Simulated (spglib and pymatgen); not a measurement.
BaAg2GeS4 in I-42m

Space group I-42m (No. 121); a = b = 6.862 Å, c = 8.302 Å, α = β = γ = 90.00°

```csv
atom,site,symmetry,x,y,z
Ba,2a,-42m,0.0000,0.0000,0.0000
Ag,4d,-4..,0.0000,0.5000,0.2500
Ge,2b,-42m,0.0000,0.0000,0.5000
S,8i,..m,0.1889,0.1889,0.3445
```

### Question
How many optical modes are there at Γ, of which symmetry, and which show in IR and Raman spectra?

### Answer
Point group -42m, 8 atoms in the primitive cell, 24 modes. Γ = 2A1 + A2 + 2B1 + 5B2 + 7E. Acoustic: B2 + E. IR active: 4B2 + 6E. Raman active: 2A1 + 2B1 + 4B2 + 6E. Silent: A2. (Labels as in phonopy's character tables, standard setting.)

Coordinates from mp-7394 of the Materials Project (computed, not measured). (spglib and pymatgen; tolerance 0.01 Å.)
